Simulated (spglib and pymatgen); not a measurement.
Space group Fm-3m (No. 225); a = b = c = 5.783 Å, α = β = γ = 90.00°

| atom | site | symmetry | x | y | z |
|---|---|---|---|---|---|
| Ga | 4a | m-3m | 0.0000 | 0.0000 | 0.0000 |
| Fe | 4b | m-3m | 0.5000 | 0.5000 | 0.5000 |
| Fe | 8c | -43m | 0.2500 | 0.2500 | 0.2500 |

All Ga atoms are moved by 0.15 Å along [001], the rest is kept.

Question: Which space group has the crystal after this change?

Answer: Tetragonal, point group 4mm (order 8, from 48), Pearson symbol tI8. Geometry alone; nothing is said of energy. Sites in one of the equivalent settings:

Space group I4mm (No. 107); a = 4.0893 Å, b = 4.0893 Å, c = 5.7832 Å, α = 90.00°, β = 90.00°, γ = 90.00°

| atom | site | symmetry | x | y | z |
|---|---|---|---|---|---|
| Ga | 2a | 4mm | 0.0000 | 0.0000 | 0.9741 |
| Fe | 2a | 4mm | 0.0000 | 0.0000 | 0.5000 |
| Fe | 4b | 2mm. | 0.0000 | 0.5000 | 0.2500 |

Structure: Materials Project mp-672661, relaxed with DFT. Worked out with spglib and pymatgen to 0.01 Å.
